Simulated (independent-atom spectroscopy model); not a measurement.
Simulated: specular X-ray reflectivity by Parratt recursion with Névot-Croce roughness and Henke factors; no beam divergence or background; θ is the grazing angle of incidence, not 2θ. Photon energy 8047.8 eV (λ = 1.5406 Å).

Question: A film of TiN lies on MgO (density 3.58 g/cm³, roughness 0.45 nm). What thickness, density and surface roughness give this curve?

| θ (°) | log₁₀ R |
| --- | --- |
| 0.09 | -0.02 |
| 0.13 | -0.03 |
| 0.17 | -0.04 |
| 0.21 | -0.05 |
| 0.25 | -0.08 |
| 0.29 | -0.19 |
| 0.33 | -0.60 |
| 0.37 | -1.33 |
| 0.41 | -1.33 |
| 0.45 | -1.61 |
| 0.49 | -2.10 |
| 0.53 | -2.15 |
| 0.57 | -2.13 |
| 0.61 | -2.38 |
| 0.65 | -2.80 |
| 0.69 | -2.85 |
| 0.73 | -2.75 |
| 0.77 | -2.88 |
| 0.81 | -3.27 |
| 0.85 | -3.52 |
| 0.89 | -3.35 |
| 0.93 | -3.33 |
| 0.97 | -3.59 |
| 1.01 | -4.05 |
| 1.05 | -4.02 |
| 1.09 | -3.83 |
| 1.13 | -3.90 |
| 1.17 | -4.28 |
| 1.21 | -4.74 |
| 1.25 | -4.46 |
| 1.29 | -4.31 |
| 1.33 | -4.48 |
| 1.37 | -5.02 |
| 1.41 | -5.33 |
| 1.45 | -4.88 |
| 1.49 | -4.80 |
| 1.53 | -5.08 |
| 1.57 | -5.87 |
| 1.61 | -5.77 |
| 1.65 | -5.30 |
| 1.69 | -5.30 |
| 1.73 | -5.70 |
| 1.77 | -7.06 |
| 1.81 | -6.11 |
| 1.85 | -5.72 |
| 1.89 | -5.81 |
| 1.93 | -6.35 |
| 1.97 | -8.34 |
| 2.01 | -6.41 |
| 2.05 | -6.15 |
| 2.09 | -6.31 |
| 2.13 | -6.96 |
| 2.17 | -7.49 |
| 2.21 | -6.72 |
| 2.25 | -6.58 |
| 2.29 | -6.81 |
| 2.33 | -7.41 |
| 2.37 | -7.45 |
| 2.41 | -7.05 |
| 2.45 | -7.01 |

Answer: The curve was made with thickness 22.8 nm, density 4.72 g/cm³ and roughness 0.8 nm. In a fit the fringe spacing fixes the thickness, the fringe contrast, and the critical angle where the film's is the higher one, the density, and the decay at high angle the roughness. Three successive clear minima on this grid, from 1.97° to 2.37°, give λ/(2Δsin θ) ≈ 22 nm without a refraction correction.
